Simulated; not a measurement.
CsSnBr$_{3}$:
```cif
data_Br3CsSn
_chemical_formula_sum 'Cs1 Sn1 Br3'
_space_group_name_H-M_alt 'P 1'
_space_group_IT_number 1
_cell_length_a 5.87194
_cell_length_b 5.87194
_cell_length_c 5.87194
_cell_angle_alpha 90.000
_cell_angle_beta 90.000
_cell_angle_gamma 90.000
loop_
_space_group_symop_operation_xyz
  'x, y, z'
loop_
_atom_site_label
_atom_site_type_symbol
_atom_site_fract_x
_atom_site_fract_y
_atom_site_fract_z
_atom_site_occupancy
Cs1 Cs 0.00000 0.00000 0.00000 1
Sn1 Sn 0.50000 0.50000 0.50000 1
Br1 Br 0.00000 0.50000 0.50000 1
Br2 Br 0.50000 0.50000 0.00000 1
Br3 Br 0.50000 0.00000 0.50000 1
```

This is the HSE06-relaxed structure.

**Question.** All from HSE06 in a plane-wave PAW code, unless another level is named. Give the band gap.

**Answer.** 1.03 eV (direct).

**Question.** And the valence-band maximum?

**Answer.** at R.

Space group Pm-3m (cubic perovskite). The cell was relaxed with HSE06 under the symmetry of its start. The volume moved by 18 % from the start of the relaxation. The hybrid was solved on a coarse mesh, the path and, where they were found, the r²SCAN edge points; its band edges are the extreme levels among these. Spin–orbit coupling is left out wherever it is not named.

Potentials: the later of the program's two PAW sets.
